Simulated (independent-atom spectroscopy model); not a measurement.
# Na₂CrCSO₇: electron backscattering and penetration

Material: Na₂CrCSO₇, density 2.504 g/cm³ (from a DFT-relaxed cell). Monte Carlo simulation with 6000 electron tracks, free-atom Dirac elastic cross sections and the Joy-Luo stopping power; no straggling, secondaries or channelling.

Input settings:

```yaml
task: "sem"
elements: ["Na", "Cr", "C", "S", "O"]
counts: [2, 1, 1, 1, 7]
density: 2.504   # g/cm^3
beam_energy: [7, 10, 25]   # keV
tilt: 30   # deg
```

Beam tilt 30° from the normal.

| beam (keV) | backscatter coefficient | mean exit energy / beam energy | depth holding 99 % of tracks (nm) | median deposition depth (nm) | radius holding 90 % of exits (nm) |
| --- | --- | --- | --- | --- | --- |
| 7 | 0.18 | 0.61 | 550 | 190 | 360 |
| 10 | 0.19 | 0.61 | 1000 | 360 | 700 |
| 25 | 0.17 | 0.61 | 5000 | 1800 | 3300 |

Run: 1.1 s of CPU time on 1 thread of Intel(R) Xeon(R) Processor @ 2.60GHz (shared host), peak memory 0.87 GiB.
